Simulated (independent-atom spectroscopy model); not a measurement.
**Pr₉Ga₄: ion backscattering**

Material: Pr₉Ga₄, density 6.625 g/cm³ (from a DFT-relaxed cell). Simulated ion backscattering from a thin film (Rutherford cross sections with L'Ecuyer screening, mean atomic weights, no energy loss or resonances); ideal resolution, and atoms about as light as the ion give no peak.

Conditions: 0.2 MeV ¹H ions, scattering angle 165°.

```tsv
energy (keV)	assignment	relative intensity	kinematic factor	cross section (b/sr)
189.0	Ga	12.7	0.9448	31.4
194.5	Pr	100.0	0.9723	110
```
